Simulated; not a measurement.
K$_{3}$AuO:
```yaml
crystal:
  lattice:
    - [5.31463, 0.00000, 0.00000]
    - [0.00000, 5.31463, 0.00000]
    - [0.00000, 0.00000, 5.31463]
  atoms:
    - { symbol: K, position: [0.00000, 0.50000, 0.50000] }
    - { symbol: K, position: [0.50000, 0.00000, 0.50000] }
    - { symbol: K, position: [0.50000, 0.50000, 0.00000] }
    - { symbol: Au, position: [0.00000, 0.00000, 0.00000] }
    - { symbol: O, position: [0.50000, 0.50000, 0.50000] }
```

Relaxed with PBE. Special points in fractions of this cell's reciprocal vectors: Γ (0.000, 0.000, 0.000); X (0.000, 0.500, 0.000); M (0.500, 0.500, 0.000); R (0.500, 0.500, 0.500).

Q: List the band energies nearest the valence-band maximum at these points for plane-wave PAW PBE.

A: In eV from the valence-band maximum; about four levels below and three above (degenerate sets whole), none deeper than 8.9 eV; points with the same levels are listed once.

```csv
k,below,above
Γ,-3.03 -3.03 -3.03 0.00 0.00 0.00,3.66 3.66 3.66
X,-2.62 -0.52 -0.05 -0.05,0.56 3.00 3.00
M,-2.33 -0.81 -0.81 -0.13,1.47 1.47 2.91
R,-2.34 -0.79 -0.79 -0.79,2.08 2.08 2.08
```

Space group Pm-3m (anti-perovskite). The first step of the workflow began from a Materials Project structure, measured or hypothetical; the Crystallography Open Database files this formula in space group No. 221, but the cells were not matched. Its standing as an ambient phase is unchecked. The cell was relaxed with PBE under the symmetry of its start; whether a distortion lowers the energy is not shown. Scalar-relativistic: spin–orbit coupling is off unless named, which matters more the heavier the elements.

Potentials: the later of the program's two PAW sets.
